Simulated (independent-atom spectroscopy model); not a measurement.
## Neutron scattering length density of KCr₄O₈

Material: KCr₄O₈, density 4.186 g/cm³ (from a DFT-relaxed cell). Computed from tabulated neutron scattering lengths and cross sections; absorption goes as the wavelength, and magnetic scattering is left out.

Wavelength 1.798 Å.

| Property | Result |
| --- | --- |
| Scattering length density | 4.34 × 10⁻⁶ Å⁻² |
| Critical q | 0.0148 Å⁻¹ |
| Absorption coefficient | 0.0961 cm⁻¹ |
| Incoherent coefficient | 0.0510 cm⁻¹ |
| N × coherent cross section (no crystal structure) | 0.284 cm⁻¹ |
| 1/e length, absorption and incoherent | 68.0 mm |
| X-ray scattering length density at Cu Kα (rₑNΣf₁, Henke) | 33.9 × 10⁻⁶ Å⁻² |
